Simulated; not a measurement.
Here is the system:

ZrMo:
```cif
data_MoZr
_chemical_formula_sum 'Mo1 Zr1'
_space_group_name_H-M_alt 'P 1'
_space_group_IT_number 1
_cell_length_a 3.29945
_cell_length_b 3.29945
_cell_length_c 3.29945
_cell_angle_alpha 90.000
_cell_angle_beta 90.000
_cell_angle_gamma 90.000
loop_
_space_group_symop_operation_xyz
  'x, y, z'
loop_
_atom_site_label
_atom_site_type_symbol
_atom_site_fract_x
_atom_site_fract_y
_atom_site_fract_z
_atom_site_occupancy
Mo1 Mo 0.00000 0.00000 0.00000 1
Zr1 Zr 0.50000 0.50000 0.50000 1
```

This is the PBEsol-relaxed structure.

Task: All from PBEsol (plane waves, PAW), unless another level is named. Give the highest zone-centre frequency.

Result: 203 cm^-1.

Task: Next, the Debye temperature from the elastic constants?

Result: 212 K.

Task: What about the elastic constants (relaxed ions, GPa)?

Result: C11 = 226, C12 = 130, C44 = 13.7.

Space group Pm-3m (CsCl type). The start of the workflow was typed in or built on a structure type; neither database checked (COD, Materials Project) lists it. Its standing as an ambient phase is unchecked. The PBEsol relaxation kept the symmetry of its start; of distortions, only those at the zone centre were tested. No spin polarisation was allowed. As this level gives no gap, shear constants depend on the k-mesh and smearing (Fermi–Dirac, 0.1 eV here). As this level gives no gap, phonon frequencies hold no LO–TO term and depend on the k-mesh and smearing (Fermi–Dirac, 0.1 eV here). On the denser mesh and wider smearing of the elastic run this cell carries a stress of 0.4 GPa.

Potentials: the earlier of the program's two PAW sets. The files were generated under PBE; for other functionals the program regenerates the frozen cores, and for LDA and PBEsol the local potential too.
